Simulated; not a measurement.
LuIn₃ (Cu3Au type, Pm-3m), r²SCAN in a plane-wave PAW code, all energies at zero smearing, with the estimated change up to a 700 eV cutoff added, with one set of potentials and settings (totals compare only within such a set). Cell of 4 atoms (1 Lu, 3 In): -31580.885 eV.

```csv
element,reference phase,E (eV/atom)
Lu,"P6_3/mmc, 2 atoms in the cell",-14743.6978
In,"I4/mmm, 1 atoms in the cell",-5611.8204
```

Formation energy per atom, worked out: (-31580.885 − 1×(-14743.6978) − 3×(-5611.8204))/4 = -0.431 eV/atom (-42 kJ per mol of atoms), at 0 K, without zero-point energy or fitted corrections.

The workflow started from a Materials Project entry (that database holds measured and hypothetical structures alike); the Crystallography Open Database files this formula in space group No. 221, but the cells were not matched. Whether it is the stable phase at ambient conditions was not checked. The cell was relaxed with r²SCAN under the symmetry of its start; its stability against distortions is not shown here. The references are the lowest solids computed at this level, not always the standard phases. Spin–orbit coupling is left out wherever it is not named.

Potentials: the later of the program's two PAW sets.
